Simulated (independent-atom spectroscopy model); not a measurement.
Ca₅Si₂N₆: X-ray fluorescence

Material: Ca₅Si₂N₆, density 3.049 g/cm³ (from a DFT-relaxed cell). Simulated primary fluorescence of a thick homogeneous sample (Sherman equation, xraylib cascade cross sections); no secondary enhancement or detector response. Only a fixed set of main lines is modelled (Kα, Kβ; from Sc Lℓ, Lη, Lα, Lβ1-4,6,15, Lγ1-3; from Gd Mα and Mβ, which are rough), and Siegbahn partners within 80 eV are merged at their weighted mean. Lines under 1 keV or 0.3 % are left out.

Conditions: 15 keV photons, incidence 30°, take-off 60° from the surface.

```
energy (keV)  assignment  relative intensity  depth (μm)
       1.740    Si Kα1,2                0.78         3.0
       3.690    Ca Kα1,2               100.0          12
       4.013    Ca Kβ1,3                15.2          15
```

The depth is the 1/e sampling depth of each line in this geometry.

Q: How do the shares of the listed intensity compare with the atomic fractions?

A: Ca: 99.3 % of the intensity, 38.5 % of the atoms; Si: 0.7 % of the intensity, 15.4 % of the atoms. Excitation, fluorescence yield and absorption in the matrix differ from line to line. No peak is listed for N (not excited, outside the range or under the cut).
